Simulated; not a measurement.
A: Ta (bcc, W type), a = b = c = 3.3051 Å, α = β = γ = 90.00°
B: GaSb (zinc blende), a = 6.134 Å, b = 6.134 Å, c = 6.134 Å, α = 90.00°, β = 90.00°, γ = 90.00°
C: AlP (zinc blende), a = b = c = 5.478 Å, α = β = γ = 90.00°
D: CdTe (zinc blende), a = b = c = 6.558 Å, α = β = γ = 90.00°

Scan: energy against volume (even scaling of the relaxed cell, symmetry kept). All come from one method, each on a k mesh of its own. All were relaxed with their symmetry unable to fall. Spin-orbit coupling is left out. Ta is run without spin polarisation. The PAW data are the program's earlier set.

Order them by bulk modulus (fitted) (lowest first) at the level r2SCAN (plane waves to 500 eV, PAW, scalar-relativistic).

D (40.2 GPa), B (52.9 GPa), C (90.4 GPa), A (203 GPa)

(Under strain, the slope of the energy per volume gives the stress and its curvature an elastic modulus.)
